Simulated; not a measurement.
Input:

KBr:
```yaml
crystal:
  lattice:
    - [0.00000, 3.18579, 3.18579]
    - [3.18579, 0.00000, 3.18579]
    - [3.18579, 3.18579, 0.00000]
  atoms:
    - { symbol: K, position: [0.00000, 0.00000, 0.00000] }
    - { symbol: Br, position: [0.50000, 0.50000, 0.50000] }
```

This is the LDA-relaxed structure.

Question: All from DFT-LDA with PAW potentials, unless another level is named. Predict the Born charges (a third of the trace).

Answer: K +1.10, Br -1.10 e.

Question: What about the static dielectric constant ε0 (ions relaxed, cell fixed)?

Answer: 4.84.

Space group Fm-3m (rock salt). The LDA relaxation kept the symmetry of its start; phonons on a q-mesh show no instability. Scalar-relativistic: spin–orbit coupling is off unless named, which matters more the heavier the elements.

Potentials: the later of the program's two PAW sets.
